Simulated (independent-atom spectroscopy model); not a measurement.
## X-ray reflectivity of MoS₂ / Si

Calculated: specular X-ray reflectivity by Parratt recursion with Névot-Croce roughness and Henke factors; no beam divergence or background; θ is the grazing angle of incidence, not 2θ. Photon energy 17479.3 eV; layers from the top.

| layer | density (g/cm³) | thickness (nm) | roughness of its top (nm) |
| --- | --- | --- | --- |
| MoS₂ | 5.04 | 7.08 | 0.28 |
| Si | 2.33 | substrate | 0.71 |

(θ (°), log₁₀ R): (0.100, -0.02), (0.150, -0.59), (0.200, -1.16), (0.250, -1.87), (0.300, -2.78), (0.350, -2.99), (0.400, -2.85), (0.450, -2.96), (0.500, -3.28), (0.550, -3.73), (0.600, -4.03), (0.650, -3.98), (0.700, -3.98), (0.750, -4.13), (0.800, -4.37), (0.850, -4.61), (0.900, -4.72), (0.950, -4.77), (1.000, -4.85), (1.050, -4.98), (1.100, -5.14), (1.150, -5.28), (1.200, -5.38), (1.250, -5.46), (1.300, -5.57), (1.350, -5.69), (1.400, -5.80), (1.450, -5.91), (1.500, -6.02), (1.550, -6.12), (1.600, -6.23), (1.650, -6.33), (1.700, -6.44), (1.750, -6.55), (1.800, -6.65), (1.850, -6.76), (1.900, -6.87), (1.950, -6.98), (2.000, -7.09), (2.050, -7.19), (2.100, -7.30), (2.150, -7.41), (2.200, -7.52), (2.250, -7.64), (2.300, -7.75), (2.350, -7.86), (2.400, -7.98), (2.450, -8.09), (2.500, -8.21), (2.550, -8.32), (2.600, -8.44), (2.650, -8.56), (2.700, -8.68), (2.750, -8.80), (2.800, -8.92)

The reflectivity stays below one half from 0.15° on. Away from its ends the grid shows 2 minima deeper than 0.02 in log₁₀ R, and log₁₀ R is -8.9 at 2.8°.
